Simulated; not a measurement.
The end point of a relaxation of Ti. Space group P6₃/mmc (No. 194), hcp (Mg type). All values below come from PBE (plane waves to 420 eV, PAW, scalar-relativistic).

Space group P6₃/mmc (No. 194); a = b = 2.939 Å, c = 4.650 Å, α = β = 90.00°, γ = 120.00°

```json
[
 {"atom": "Ti", "site": "2c", "symmetry": "-6m2", "x": "0.3333", "y": "0.6667", "z": "0.2500"}
]
```

* **Volume per atom**: 17.39 Å³
* **Density**: 4.57 g/cm³
* **Band gap**: no gap (metallic)
* **Density of states at the Fermi level**: about 0.97 states/eV/atom (0.05 eV Fermi–Dirac broadening, 18×18×10 k-mesh)
* **Shortest distances**: Ti–Ti 2.88 Å
* **k-mesh**: 18×18×10

The run was done without spin polarisation.

The disturbed start had only inversion symmetry (P-1); the hexagonal symmetry arose during the relaxation.

It was reached from a disturbed copy of a I4/mmm (No. 139) cell (AFLOW prototype A_tI2_139_a (A_a)), against which it lies -0.10 eV/atom.
